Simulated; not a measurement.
Relaxed-ion elastic tensor of BeAg (CsCl type, Pm-3m) in GPa (Voigt order), PBEsol in a plane-wave PAW code; density 7.88 g/cm³, 12.31 Å³ per atom.

```tsv
	1	2	3	4	5	6
1	181	113	113	0.0	0.0	0.0
2	113	181	113	0.0	0.0	0.0
3	113	113	181	0.0	0.0	0.0
4	0.0	0.0	0.0	79.2	0.0	0.0
5	0.0	0.0	0.0	0.0	79.2	0.0
6	0.0	0.0	0.0	0.0	0.0	79.2
```

Task: Is the crystal mechanically stable?

Result: Yes: the smallest eigenvalue of C is 68.7 GPa.

Task: Work out the Voigt, Reuss and Hill averages.

Result: K_V = 136, K_R = 136, K_H = 136; G_V = 61.3, G_R = 52.0, G_H = 56.7 GPa.

Task: Give Young's modulus, Poisson's ratio, Pugh's ratio and the universal anisotropy index.

Result: E = 9KG/(3K + G) = 149 GPa; ν = 0.32; K/G = 2.39 (ductile by the Pugh limit of 1.75); A_U = 5G_V/G_R + K_V/K_R − 6 = 0.89.

Task: Estimate the sound speeds and the Debye temperature.

Result: v_l = √((K + 4G/3)/ρ) = 5180 m/s, v_t = √(G/ρ) = 2680 m/s, mean 3000 m/s; Θ = (h/k)(3n/4πV)^(1/3) v_m = 387 K.

Task: Give the Zener ratio and Young's modulus along [100], [110] and [111].

Result: A = 2C44/(C11 − C12) = 2.31; 1/E = S11 − 2(S11 − S12 − S44/2)Γ with Γ = 0, 1/4, 1/3 gives 95.0, 156, 199 GPa.

The start of the workflow was typed in or built on a structure type; neither database checked (COD, Materials Project) lists it. Its standing as an ambient phase is unchecked. The cell was relaxed with PBEsol under the symmetry of its start; of distortions, only those at the zone centre were tested. The run is not spin-polarised. As this level gives no gap, shear constants depend on the k-mesh and smearing (Fermi–Dirac, 0.1 eV here).

Potentials: the earlier of the program's two PAW sets. The files were generated under PBE; for other functionals the program regenerates the frozen cores, and for LDA and PBEsol the local potential too.
